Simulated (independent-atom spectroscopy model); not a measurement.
X-ray fluorescence of Sr₃Zn₃TeP₂O₁₄

Material: Sr₃Zn₃TeP₂O₁₄, density 4.503 g/cm³ (from a DFT-relaxed cell). Simulated primary fluorescence of a thick homogeneous sample (Sherman equation, xraylib cascade cross sections); no secondary enhancement or detector response. Only a fixed set of main lines is modelled (Kα, Kβ; from Sc Lℓ, Lη, Lα, Lβ1-4,6,15, Lγ1-3; from Gd Mα and Mβ, which are rough), and Siegbahn partners within 80 eV are merged at their weighted mean. Lines under 1 keV or 0.3 % are left out.

Conditions: 59.54 keV photons, incidence 30°, take-off 60° from the surface.

```csv
energy (keV),assignment,relative intensity,depth (μm)
3.768,"Te Lα1,2",0.33,3.9
8.631,"Zn Kα1,2",7.3,23
9.572,"Zn Kβ1,3",1.3,30
14.142,"Sr Kα1,2",48.7,44
15.832,"Sr Kβ1,3",10.1,58
16.085,Sr Kβ2,1.3,60
27.202,Te Kα2,52.7,110
27.472,Te Kα1,100.0,110
30.978,"Te Kβ1,3",36.3,140
31.704,Te Kβ2,7.5,140
```

The depth is the 1/e sampling depth of each line in this geometry.

Problem. How do the shares of the listed intensity compare with the atomic fractions?

Solution. Te: 74.1 % of the intensity, 4.3 % of the atoms; Sr: 22.7 % of the intensity, 13.0 % of the atoms; Zn: 3.2 % of the intensity, 13.0 % of the atoms. Excitation, fluorescence yield and absorption in the matrix differ from line to line. No peak is listed for P, O (not excited, outside the range or under the cut).
